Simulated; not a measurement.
Level of theory: DFT, PBEsol, scalar-relativistic, collinear spin; plane waves to 420 eV with PAW datasets, Γ-centred 12×12×12 mesh, 0.05 eV Gaussian smearing. The datasets are the program's generated set soft_2.

The calculation on XF2, where X is one element, gave:

```json
{"Space group": "R-3m (No. 166)", "Conventional cell": "a = 3.144 Å, b = 3.144 Å, c = 21.848 Å, α = 90.00°, β = 90.00°, γ = 120.00°", "Volume": "20.78 Å³/atom", "Band gap": "zero (metallic)", "Density of states at the Fermi level": "0.94 states/(eV·atom)", "Magnetic state": "ferromagnetic (the only order tried)", "Site spin moments": "X 0.17 μB", "Spin moment of the cell": "0.25 μB", "f electrons (orthogonalised atomic orbitals)": "X 1.69", "Formation energy from the elements (0 K, uncorrected)": "-2.75 eV/atom"}
```

Sites: X on 3a, F on 6c.

Task: Which element is X?
A. Pa
B. Ac
C. Th
D. At

Result: A. X is Pa, so the compound is PaF2.

This is a trial structure made by placing the elements on a prototype's sites, so it needn't be the stable form.

Spin–orbit coupling, which matters for such heavy elements, is left out. The run wasn't fully tested for a lower electronic state. Site moments are of spin, integrated over atomic spheres. The structure is built of weakly bound layers, and this functional has no dispersion term, so their spacing and all that hangs on it (volume, the soft elastic constants, low modes, dielectric constants) are poorly given.

Timing: the run behind this (3 atoms in its input, 2 SCF iterations) took 28 s (wall time) on 4 threads (processor not recorded). The program was a development build.
